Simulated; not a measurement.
Starting cell, TaS$_{2}$ (CdI2 type):

```
CELL_PARAMETERS angstrom
      3.36644     0.00000     0.00000
     -1.68322     2.91543     0.00000
      0.00000     0.00000     5.95434
ATOMIC_POSITIONS crystal
  Ta 0.00000 0.00000 0.00000
  S  0.33333 0.66667 0.25511
  S  0.66667 0.33333 0.74489
```

Scan: atom 3 (S, nearest neighbour Ta at 2.467 Å; its periodic images, 3.4 Å or more away, move with it) is displaced along Cartesian [110], direction (0.707, 0.707, 0.000) in Cartesian axes, by s. The other atoms stay.

The numbers are results of r2SCAN+rVV10 (plane waves to 500 eV, PAW, scalar-relativistic), not measurements. k mesh 13×13×7 (Γ-centred), Fermi-Dirac smearing 0.05 eV. Energies are smeared free energies. Stress and pressure are positive under compression. Left out: 2 of 11 points, with atoms too close for the PAW data. With partly filled bands, energies and forces of such displacements shift with the k mesh and the smearing. Spin-orbit coupling is left out, though Ta is heavy. TaS2 is run without spin polarisation. TaS2 was relaxed with its symmetry unable to fall. ΔE is measured from the undisplaced structure.

Question: Give the computed ΔE (meV/cell) and P (GPa) at s (Å) = -0.444, -0.296, -0.148, 0.148, 0.296, 0.444, 0.592, 0.740.

Answer: 
| s (Å) | ΔE (meV/cell) | P (GPa) |
|---|---|---|
| -0.444 | 770 | 6.6 |
| -0.296 | 321 | 2.8 |
| -0.148 | 75 | 0.6 |
| 0.148 | 67 | 0.5 |
| 0.296 | 251 | 2.1 |
| 0.444 | 533 | 4.2 |
| 0.592 | 884 | 6.8 |
| 0.740 | 1251 | 9.5 |

(A displaced cell: forces are minus the slopes of the energy, force constants its curvatures, and phonons follow from these.)
